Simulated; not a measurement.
InP (wurtzite, P6_3mc) at seven volumes, DFT-LDA with PAW potentials, shape and atoms relaxed at each. One row is withheld.

```csv
V (Å³/atom),P (GPa),gap on the k-mesh (eV)
22.486,8.31,1.15
23.228,5.07,0.98
23.969,2.32,0.81
24.710,0.00,0.64
25.452,-1.96,0.48
26.193,?,?
26.934,-5.01,0.17
```

### Question
Fit the shown pressures and predict the withheld one.

### Answer
P = (3/2)B₀(x^(7/2) − x^(5/2))[1 + (3/4)(B′ − 4)(x − 1)] with x = (V₀/V)^(2/3). Least squares on the six rows gives V₀ = 24.711 Å³/atom, B₀ = 70.9 GPa, B′ = 4.59. At V = 26.193, x = 0.9619 and P = -3.61 GPa. The run itself gave -3.61 GPa.

### Question
Do the same for the gap.

### Answer
A parabola in y = ln(V/V₀) gives E_g = 0.64 + (-5.4)y + (-1)y² eV; at y = 0.0582 that is 0.32 eV. The run gave 0.33 eV.

The workflow started from a Materials Project entry (that database holds measured and hypothetical structures alike); the Crystallography Open Database copy checked does not list it. It is not the phase usual at ambient conditions (space group No. 216). The cell was relaxed with LDA under the symmetry of its start; of distortions, only those at the zone centre were tested. Scalar-relativistic: spin–orbit coupling is off unless named, which matters more the heavier the elements.

Potentials: the later of the program's two PAW sets.
